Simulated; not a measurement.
An input:

Input:
```yaml
crystal:
  lattice:
    - [6.2173098528, 0.0, 0.0]
    - [0.0, 6.2173098528, 0.0]
    - [0.0, 0.0, 8.7427408106]
  atoms:
    - { symbol: Sn, position: [0.5, 0.2344104044, 0.0] }
    - { symbol: Sn, position: [0.7655895956, 0.5, 0.25] }
    - { symbol: Sn, position: [0.5, 0.7655895956, 0.5] }
    - { symbol: Sn, position: [0.2344104044, 0.5, 0.75] }
    - { symbol: Zn, position: [0.2535116483, 0.2535116483, 0.375] }
    - { symbol: Zn, position: [0.7464883517, 0.2535116483, 0.625] }
    - { symbol: Zn, position: [0.7464883517, 0.7464883517, 0.875] }
    - { symbol: Zn, position: [0.2535116483, 0.7464883517, 0.125] }
    - { symbol: Zn, position: [0.0, 0.2253296892, 0.0] }
    - { symbol: Zn, position: [0.7746703108, 0.0, 0.25] }
    - { symbol: Zn, position: [0.0, 0.7746703108, 0.5] }
    - { symbol: Zn, position: [0.2253296892, 0.0, 0.75] }
    - { symbol: O, position: [0.98909693, 0.7446515497, 0.255778349] }
    - { symbol: O, position: [0.2553484503, 0.98909693, 0.505778349] }
    - { symbol: O, position: [0.01090307, 0.2553484503, 0.755778349] }
    - { symbol: O, position: [0.7446515497, 0.01090307, 0.005778349] }
    - { symbol: O, position: [0.98909693, 0.2553484503, 0.244221651] }
    - { symbol: O, position: [0.2553484503, 0.01090307, 0.994221651] }
    - { symbol: O, position: [0.01090307, 0.7446515497, 0.744221651] }
    - { symbol: O, position: [0.7446515497, 0.98909693, 0.494221651] }
    - { symbol: O, position: [0.5219962626, 0.2572120672, 0.2397760746] }
    - { symbol: O, position: [0.7427879328, 0.5219962626, 0.4897760746] }
    - { symbol: O, position: [0.4780037374, 0.7427879328, 0.7397760746] }
    - { symbol: O, position: [0.2572120672, 0.4780037374, 0.9897760746] }
    - { symbol: O, position: [0.5219962626, 0.7427879328, 0.2602239254] }
    - { symbol: O, position: [0.7427879328, 0.4780037374, 0.0102239254] }
    - { symbol: O, position: [0.4780037374, 0.2572120672, 0.7602239254] }
    - { symbol: O, position: [0.2572120672, 0.5219962626, 0.5102239254] }
kpoints:
  mp_grid: { grid: [5, 5, 3] }
basis: { xc_grid: 2 }
hamiltonian:
  xc: pbe
  pseudopotentials: { kind: paw }
scf:
  occupations: { method: gaussian, width: 0.01 }
relax:
  f_tol: 0.01
  max_steps: 60
  cell: { stress_tol: 0.015 }
output: { eigenvalues: true }
```

Q: How many symmetry operations and irreducible k-points will the run report?

A: 8 operations, 12 of 75 k-points.

Q: With a cutoff of 420 eV, how many plane waves at Γ?

A: 6585.

It took around 2.4 core-minutes (rough) on shared server cores.

Space group P4_122. The start of the workflow was typed in or built on a structure type; neither database checked (COD, Materials Project) lists it. Its standing as an ambient phase is unchecked. Symmetry was held in the PBE relaxation; whether a distortion lowers the energy is not shown. Scalar-relativistic: spin–orbit coupling is off unless named, which matters more the heavier the elements.

Potentials: the later of the program's two PAW sets.

The program is a plane-wave DFT code.
